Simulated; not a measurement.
What DFT gives for YbPb3

```
Pb Yb
1.0
     4.78858    0.02572    0.02297
     0.02572    4.86171    0.00276
     0.02297    0.00276    4.85212
Pb Yb
3 1
Direct
  0.00415 0.51475 0.52702
  0.47983 0.98448 0.43650
  0.46844 0.50558 0.99323
  0.03509 0.96622 0.01667
```

Method: PBE, collinear spin; PAW, plane waves to 420 eV, 4×4×4 (shifted by 0.5, 0, 0.5 steps) mesh, cold occupations (width 0.021 eV), atoms fixed.

The state carries no moments; the state need not be the lowest.

**Stress.** The pressure is 5.1 GPa (compression positive), so with the atoms held at these fractions the cell would first expand; the forces are large, so a full relaxation may end otherwise. The principal stresses 3.0, 5.0, 7.3 GPa differ, so its shape would change too.
**Formation energy.** -0.17 eV an atom against the elements' usual phases (free molecules for gases, crystals otherwise, with no correction for O₂ or N₂), so it is bound against them; other compounds may still compete. Relaxing would lower it.
**Contacts.** Pb–Yb at 2.96 Å: least valence density 0.23 e/Å³ and ELF 0.18 there. Pb–Pb at 3.17 Å: least valence density 0.21 e/Å³ and ELF 0.31 there. Both are smooth PAW fields, read partly inside the augmentation spheres.
**Forces.** The largest is on Yb4: 1.82 eV/Å, components (-1.40, 0.92, -0.72). It makes 144° with the line to a nearest neighbour, Pb2 at 2.96 Å, pointing away from it.
**Electronic structure.** It is a metal, with about 1.3 states/eV a cell as the mean within 0.25 eV of the Fermi level, mostly Pb p (53 %), Yb d (20 %) and Yb f (18 %).
**Charges.** Bader charges in e: Yb +1.19, Pb -0.42 to -0.36. In the mean Yb gives up most and Pb takes most.

Origin: a strained cell with displaced atoms, so it need not be a known compound. Caveats: the k mesh is coarse if the cell is a metal; atoms or cell far from equilibrium; f levels without a U or exact exchange are poorly placed.

Time and hardware: the run behind this (4 atoms in its input) took 2.6 min of wall time on one thread (processor not recorded). The program was a development build.
